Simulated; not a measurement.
CsPbI$_{3}$:
```yaml
crystal:
  lattice:
    - [6.36392, 0.00000, 0.00000]
    - [0.00000, 6.36392, 0.00000]
    - [0.00000, 0.00000, 6.36392]
  atoms:
    - { symbol: Cs, position: [0.50000, 0.50000, 0.50000] }
    - { symbol: Pb, position: [0.00000, 0.00000, 0.00000] }
    - { symbol: I, position: [0.00000, 0.00000, 0.50000] }
    - { symbol: I, position: [0.50000, 0.00000, 0.00000] }
    - { symbol: I, position: [0.00000, 0.50000, 0.00000] }
```

Relaxed with HSE06. Special points in fractions of this cell's reciprocal vectors: Γ (0.000, 0.000, 0.000); X (0.000, 0.500, 0.000); M (0.500, 0.500, 0.000); R (0.500, 0.500, 0.500).

List the band energies nearest the valence-band maximum at these points for plane-wave PAW HSE06.

In eV from the valence-band maximum; about four levels below and three above (degenerate sets whole), none deeper than 8.9 eV; points with the same levels are listed once.

```tsv
k	below	above
Γ	-1.71 -1.71 -1.71 -1.56 -1.56 -1.56	3.66 4.74 4.74
X	-1.84 -1.66 -1.66 -1.09	2.70 5.14 5.38
M	-1.96 -1.96 -1.70 -1.16 -0.54	2.35 2.35 5.50
R	-1.15 -1.15 -1.15 0.00	1.91 1.91 1.91
```

Space group Pm-3m (cubic perovskite). This is a known high-temperature phase of the composition, computed here at zero pressure and temperature. The cell was relaxed to nearly zero stress on a 4×4×4 k-mesh; the 0.3 GPa that the band run shows comes from its coarser 3×3×3 mesh. The HSE06 relaxation kept the symmetry of its start; its stability against distortions is not shown here. The hybrid was solved on a coarse mesh, the path and, where they were found, the r²SCAN edge points; its band edges are the extreme levels among these. Scalar-relativistic: spin–orbit coupling is off unless named, which matters more the heavier the elements.

Potentials: the later of the program's two PAW sets.
